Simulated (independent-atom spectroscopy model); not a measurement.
Calculated for a thin film: kinematic factor at the mean atomic weight, Rutherford cross section in the laboratory frame with L'Ecuyer screening, area = atoms × cross section. Energy loss, isotope splitting and nuclear resonances are left out, resolution is ideal, and atoms about as light as the ion give no peak. Conditions: 3 MeV ⁷Li ions, scattering angle 160°.

**Question.** Which composition gives this spectrum?

```tsv
energy (keV)	relative intensity
482	5.3
1975	18.3
2197	44.3
2291	19.8
2466	100.0
```

In this model the signal per atom, relative to the largest, is 0.0133 for the peak at 482, 0.274 for the peak at 1975, 0.443 for the peak at 2197, 0.595 for the peak at 2291, 1.00 for the peak at 2466.

A. Sr₃La₃Zn₂RuO₁₂
B. Sr₃LaZnRuO₈
C. Sr₂La₃Zn₄Ru₂O₁₁
D. SrLaZnRuO₆

**Answer.** A. Assignments: 482 O, 1975 Zn, 2197 Sr, 2291 Ru, 2466 La. Intensity over signal per atom gives O 5.3/0.0133 ≈ 400, Zn 18.3/0.274 ≈ 67, Sr 44.3/0.443 ≈ 100, Ru 19.8/0.595 ≈ 33, La 100.0/1.00 ≈ 100, in the ratio 12 : 2 : 3 : 1 : 3.
